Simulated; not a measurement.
# Data sheet: BeTe (DFT)

BeTe:
```
BeTe
1.0
    0.00000     2.67995     2.67995
    2.67995     0.00000     2.67995
    2.67995     2.67995     0.00000
Te Be
1 1
Cartesian
  0.00000   0.00000   0.00000
  2.67995   2.67995   2.67995
```

Space group Fm-3m (No. 225), rock salt; conventional cell a = b = c = 5.3599 Å, α = β = γ = 90.00°.

Method: PBE in a plane-wave PAW code. Geometry: relaxed at this level of theory. Other levels are named where they apply.

### Cell and energy

* **Volume per atom**: 19.25 Å³
* **Density**: 5.89 g/cm³
* **Formation energy from the elements (no fitted shifts)**: 0.15 eV/atom

### Electronic structure

* **Electronic character**: metallic (no gap)
* **Density of states at the Fermi level**: 0.32 states/eV per atom (mean over ±0.08 eV)
* **Gap with spin–orbit coupling**: none (metallic)
* **Z2 indices of the occupied bands with spin–orbit coupling**: 0;(000)

### Mechanics

- Bulk modulus (Birch–Murnaghan fit): 66.8 GPa
- Pressure derivative B′: 4.1
- Elastic constants (relaxed ions, GPa): C11 = 112, C12 = 44.4, C44 = 42.2
- Mechanical stability: stable (all eigenvalues of C positive)
- Hill bulk and shear moduli: 67.0 and 38.6 GPa
- Young's modulus: 97.2 GPa
- Poisson's ratio: 0.26
- Debye temperature from the elastic constants: 316 K

### Phonons

- Zone-centre stability = unstable, softest mode 142i cm⁻¹

### Charges

Bader charges: Te -1.30, Be +1.30 e

The cell is a constructed one: a structure type filled with these elements; neither database checked (COD, Materials Project) lists it. COD files the formula under space group No. 216, so this cell is another polymorph or a model. Its standing as an ambient phase is unchecked. The PBE relaxation kept the symmetry of its start. As this level gives no gap, shear constants depend on the k-mesh and smearing (Fermi–Dirac, 0.1 eV here). As this level gives no gap, phonon frequencies hold no LO–TO term and depend on the k-mesh and smearing (Fermi–Dirac, 0.1 eV here). The references are the lowest solids computed at this level, not always the standard phases. Spin–orbit coupling is left out wherever it is not named.

Potentials: the later of the program's two PAW sets.
